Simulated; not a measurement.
**Calculated with an electronic-structure code: Mg3Cl2, settings compared**

The input file (plane waves):

```yaml
crystal:
  lattice:
    - [6.346114, 0.0, 0.0]
    - [0.0, 6.346114, 0.0]
    - [0.0, 0.0, 6.346114]
  atoms:
    - { symbol: Mg, position: [0.0, 0.5, 0.5] }
    - { symbol: Mg, position: [0.0, 0.5, 0.0] }
    - { symbol: Mg, position: [0.5, 0.0, 0.5] }
    - { symbol: Mg, position: [0.0, 0.0, 0.5] }
    - { symbol: Mg, position: [0.5, 0.0, 0.0] }
    - { symbol: Mg, position: [0.5, 0.5, 0.0] }
    - { symbol: Cl, position: [0.25, 0.25, 0.25] }
    - { symbol: Cl, position: [0.25, 0.75, 0.75] }
    - { symbol: Cl, position: [0.75, 0.75, 0.25] }
    - { symbol: Cl, position: [0.75, 0.25, 0.75] }
  symmetry: { tolerance: 0.0003 }
kpoints:
  mp_grid: { grid: [3, 3, 3], shift: [0, 0, 0] }
magnetization:
  spin_polarized: false
scf:
  occupations: { method: fermi_dirac, width: 0.0994 }
hamiltonian:
  pseudopotentials: { kind: paw }
  xc: lda
basis:
  ecutwfc: 420
output:
  forces: true
  stress: true
  eigenvalues: true
  write_density: true
  write_potential: true
  elf: true
  volumetric_format: npy
```

The command:

```bash
dft run input.yaml --threads 1 --pin off --max-ram 2560MiB --backend cpu --events-out ev --progress --plain --runs-dir out
```

Origin of the cell: a known structure type with other elements, at an estimated volume, so it need not be a known compound.

Output of this run (shortened):

```
SCF iter   1: F=—  HF=-15588.581499 eV  Δρ=5.66e-3  dr2=3.66e-2
SCF iter   2: F=—  HF=-15588.569815 eV  Δρ=2.57e-3  dr2=1.09e-2
SCF iter   3: F=—  HF=-15588.560669 eV  Δρ=4.22e-4  dr2=6.56e-4
SCF iter   4: F=—  HF=-15588.560546 eV  Δρ=7.74e-5  dr2=1.82e-5
SCF iter   5: F=—  HF=-15588.560483 eV  Δρ=2.43e-5  dr2=1.49e-6
SCF iter   6: F=-15588.560483 eV  HF=-15588.560483 eV  Δρ=3.05e-6  dr2=4.30e-8
SCF 1 converged in 6 iterations: F = -15588.560483 eV  dr2 = 4.30e-8
SCF converged after 6 iterations
Free energy (F): -15588.560483 eV
Harris-Foulkes:  -15588.560483 eV  (|F-HF|=1.47e-8)
Internal energy: -15588.391927 eV  (E = F + TS)
E sigma→0 (E₀):  -15588.476205 eV
Entropy (-TS):   -0.168556 eV (-16.856 meV/atom)
Fermi energy:    5.482706 eV
--- Per-component energies (eV) ---
  E_band       = -2335.441425
  E_kinetic    = 1098.604391
  E_local      = -11708.639983  (includes V_loc(G=0)·N_el)
  E_nonlocal   = 705.485299
  E_hartree    = 4223.606087
  E_xc         = -593.443210
  E_vxc        = -706.272102  (∫ρ·V_xc dr)
  E_paw        = -4130.955841  (= ΣΔE_a)
  E_vpaw       = -171.818773  (= ΣTr[D̂ρ^β])
  E_aug_tail   = 0.000421  (compensation charges beyond the density's cutoff)
  E_ewald      = -5184.713934
  E_core_change = 1.664843  (= ΣΔE_core)
  E_smearing   = -0.168556  (= −TS)
  Σ components = -15588.560483   (vs F -15588.560483, Δ=0.00e0)
--- Forces (eV/Å), atoms counted from 1 ---
  atom   1  Mg     0.000000    -0.000000     0.000000
  atom   2  Mg     0.000000     0.000000     0.000000
[… 3 lines left out …]
  atom   6  Mg     0.000000    -0.000000     0.000000
  atom   7  Cl     0.000000     0.000000     0.000000
  atom   8  Cl     0.000000     0.000000     0.000000
  atom   9  Cl     0.000000     0.000000     0.000000
  atom  10  Cl     0.000000     0.000000     0.000000
  max |Σ_I F_I| component: 1.73e-18 eV/Å
--- Stress (GPa, compression-positive) ---
        1.895414       0.000000       0.000000
        0.000000       1.895414       0.000000
        0.000000       0.000000       1.895414
  P = ⅓ Tr σ = 1.8954 GPa (18.954 kbar)
```

The same input was run again with these changes:

1. `scf.n_extra_bands` default → 32; `scf.occupations.width` 0.0994 → default; `scf.occupations.method` fermi_dirac → tetrahedron_uncorrected; `kpoints.mp_grid.shift` [0, 0, 0] → [0.5, 0.5, 0.5]
2. `kpoints.mp_grid.shift` [0, 0, 0] → [0.5, 0.5, 0.5]
3. `scf.n_extra_bands` default → 32; `hamiltonian.xc` lda → revpbe
4. `kpoints.mp_grid.grid` [3, 3, 3] → [1, 1, 1]; `scf.max_iter` default → 75

| run | end | SCF iterations | P (GPa) | max force component (eV/Å) | moment (μB) | ΔE(σ→0) (meV/atom) |
| --- | --- | --- | --- | --- | --- | --- |
| base | converged | 6 | 1.90 | 0.000 | – | 0 |
| 1 | converged | 8 | 2.57 | 0.000 | – | 16.96 |
| 2 | converged | 6 | 2.37 | 0.000 | – | 6.22 |
| 3 | converged | 6 | 4.94 | 0.000 | – | – |
| 4 | converged | 8 | -7.00 | 0.000 | – | -226.41 |

Energies are compared only where functional, datasets, charge and starting cell are the same.

Not properties of the system: run 4 (one k-point for a small cell).


Run 3: forces of this functional can be a tenth off on datasets made under PBE.

The base run ran for 4.6 s on 1 thread of Arm Neoverse V1 (shared host), peak memory 0.4 GiB, from the program's own first density.
